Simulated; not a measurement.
**BaY2Si2: balancing the decomposition**

Level of theory: DFT PBE, scalar-relativistic, plane waves, PAW. Settings: cutoff 420 eV, Γ-centred meshes spaced at most about 0.3 Å⁻¹, and about 0.25 Å⁻¹ or finer for metals (2π included), Gaussian smearing. No spin polarisation.

Energies over the elements count from the elements' standard structures at the same level, with no fitted energy shifts.

These are static total energies at zero pressure.

A trial structure of BaY2Si2 (reached from: random cell; relaxed: space group P6/mmm (No. 191), a = 4.024 Å, c = 11.127 Å) has a formation energy of -0.254 eV/atom. It holds Si–Si nets (shortest 2.32 Å). At its composition the lowest mixture among the elements and 12 reference phases computed alike (known compounds that weren't computed, and may change it: Ba3Si23, Ba4Si23, BaSi23) consists of these:

```csv
phase,source,ΔE_f (eV/atom)
Ba (solid),element,-0.001
YSi (Cmcm),Materials Project,-0.861
```

The lowest database cell of Ba (-0.001) lies slightly below the reference, hence the non-zero entry.

**Question.** Write the balanced decomposition and find its energy per atom, per formula unit and per mole of formula units.

**Answer.** Balancing Ba, Y and Si gives BaY2Si2 → Ba + 2 YSi. The left side holds 5 atoms, and the products take 1/5 (Ba) and 4/5 (YSi) of them. The mixture therefore lies at 1/5 × (-0.001) + 4/5 × (-0.861) = -0.689 eV/atom. The reaction energy is -0.689 − (-0.254) = -0.435 eV/atom. Times 5 atoms that is -2.175 eV per BaY2Si2, and times 96.485 it is -210 kJ per mole of BaY2Si2. Decomposition is downhill, so the trial structure is unstable against this mixture.
